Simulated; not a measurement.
Be₂Si:
```
CELL_PARAMETERS angstrom
      2.39331     0.00000     0.00000
     -1.19666     2.07267     0.00000
      0.00000     0.00000    34.00000
ATOMIC_POSITIONS crystal
  Be 0.66667 0.33333 0.44123
  Si 0.00000 0.00000 0.50000
  Be 0.33333 0.66667 0.55877
```
The layer is periodic in x and y and isolated along z.

Relaxed with r²SCAN+D4.

Q: Tabulate the total density of states from r²SCAN+D4 in a plane-wave PAW code.

A: States/eV per cell of 3 atoms, means over 0.25 eV bins, energy of the bin centre from the Fermi level.

| E (eV) | total |
|---|---|
| -7.85 | 0.52 |
| -7.60 | 0.44 |
| -7.35 | 0.39 |
| -7.10 | 0.37 |
| -6.85 | 0.35 |
| -6.60 | 0.47 |
| -6.35 | 0.47 |
| -6.10 | 0.47 |
| -5.85 | 0.48 |
| -5.60 | 0.70 |
| -5.35 | 0.75 |
| -5.10 | 0.80 |
| -4.85 | 0.89 |
| -4.60 | 0.67 |
| -4.35 | 0.64 |
| -4.10 | 0.81 |
| -3.85 | 0.80 |
| -3.60 | 0.84 |
| -3.35 | 1.02 |
| -3.10 | 1.19 |
| -2.85 | 1.22 |
| -2.60 | 0.89 |
| -2.35 | 0.72 |
| -2.10 | 0.61 |
| -1.85 | 0.49 |
| -1.60 | 0.60 |
| -1.35 | 1.23 |
| -1.10 | 1.69 |
| -0.85 | 1.30 |
| -0.60 | 0.82 |
| -0.35 | 0.43 |
| -0.10 | 0.37 |
| 0.15 | 0.21 |
| 0.40 | 0.22 |
| 0.65 | 0.39 |
| 0.90 | 0.82 |
| 1.15 | 0.85 |
| 1.40 | 1.01 |
| 1.65 | 1.52 |
| 1.90 | 1.48 |
| 2.15 | 0.93 |
| 2.40 | 0.90 |
| 2.65 | 1.46 |
| 2.90 | 1.07 |
| 3.15 | 1.15 |
| 3.40 | 0.80 |
| 3.65 | 1.02 |
| 3.90 | 1.35 |
| 4.15 | 1.02 |
| 4.40 | 0.98 |

Space group P-3m1 (1T M2X-type). The layer was typed in or built on a layer type; whether it exists free-standing was not checked. The cell was relaxed with r²SCAN+D4 under the symmetry of its start; whether a distortion lowers the energy is not shown.

Potentials: the later of the program's two PAW sets.
